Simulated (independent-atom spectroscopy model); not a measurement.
Simulated ion backscattering from a thin film (Rutherford cross sections with L'Ecuyer screening, mean atomic weights, no energy loss or resonances); ideal resolution, and atoms about as light as the ion give no peak. Conditions: 0.1 MeV ¹H ions, scattering angle 120°.

Q: Which composition gives this spectrum?

```tsv
energy (keV)	relative intensity
91.8	59.6
96.7	100.0
```

In this model the signal per atom, relative to the largest, is 0.199 for the peak at 91.8, 1.00 for the peak at 96.7.

A. YCl₃
B. Y₃Cl
C. Y₂Cl₃
D. YCl

A: A. Assignments: 91.8 Cl, 96.7 Y. Intensity over signal per atom gives Cl 59.6/0.199 ≈ 300, Y 100.0/1.00 ≈ 100, in the ratio 3 : 1.
